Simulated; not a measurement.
# Strain response of SrCd₂Ge₂

All numbers below come from DFT PBEsol, scalar-relativistic, plane waves, PAW. (420 eV cutoff, 8×8×4 k-mesh, Gaussian smearing of 0.10 eV, no spin polarisation)

Reference structure (relaxed):

```
Sr Cd Ge
1.0
     4.45965    0.00000    0.00000
     0.00000    4.45965    0.00000
     0.00000    0.00000   11.67817
Sr Cd Ge
2 4 4
Cartesian
  0.0000 0.0000 0.0000
  2.2298 2.2298 5.8391
  0.0000 2.2298 2.9195
  2.2298 0.0000 2.9195
  2.2298 0.0000 8.7586
  0.0000 2.2298 8.7586
  0.0000 0.0000 4.5760
  2.2298 2.2298 1.2631
  2.2298 2.2298 10.4151
  0.0000 0.0000 7.1022
```

Deformation: biaxial strain in the a-b plane, with the length and tilt of c and the atoms relaxed, all within the symmetry that the strain leaves. Energies are extrapolated to zero smearing.

| strain (%) | ΔE (meV/atom) | a (Å) | b (Å) | c (Å) |
| --- | --- | --- | --- | --- |
| -3.0 | 11.7 | 4.326 | 4.326 | 12.050 |
| -2.0 | 5.3 | 4.370 | 4.370 | 11.919 |
| -1.0 | 1.3 | 4.415 | 4.415 | 11.794 |
| +0.0 | 0.0 | 4.460 | 4.460 | 11.678 |
| +1.0 | 0.7 | 4.504 | 4.504 | 11.548 |
| +2.0 | 3.6 | 4.549 | 4.549 | 11.432 |
| +3.0 | 8.4 | 4.593 | 4.593 | 11.305 |

(1) What stiffness (1/V) d²E/dε² at zero strain does a cubic fit over all points give?

(2) How does the free axis c answer a small strain?

## Answers

(1) A cubic fit gives (1/V) d²E/dε² = 155 GPa at zero strain (twice the biaxial modulus).

(2) Between the innermost points its strain is -1.05 times the applied one.

Cost: 7 runs of about 23 core-minutes in all, on Arm Neoverse V2 (shared hosts).